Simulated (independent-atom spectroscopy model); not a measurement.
Calculated for a thin film: kinematic factor at the mean atomic weight, Rutherford cross section in the laboratory frame with L'Ecuyer screening, area = atoms × cross section. Energy loss, isotope splitting and nuclear resonances are left out, resolution is ideal, and atoms about as light as the ion give no peak. Conditions: 2 MeV ⁷Li ions, scattering angle 165°.

Question: Which composition gives this spectrum?

```
energy (keV)  relative intensity
        1247                38.4
        1736               100.0
```

In this model the signal per atom, relative to the largest, is 0.128 for the peak at 1247, 1.00 for the peak at 1736.

A. Ni₂Pt₃
B. Ni₃Pt
C. NiPt₃
D. Ni₂Pt

Answer: B. Assignments: 1247 Ni, 1736 Pt. Intensity over signal per atom gives Ni 38.4/0.128 ≈ 300, Pt 100.0/1.00 ≈ 100, in the ratio 3 : 1.
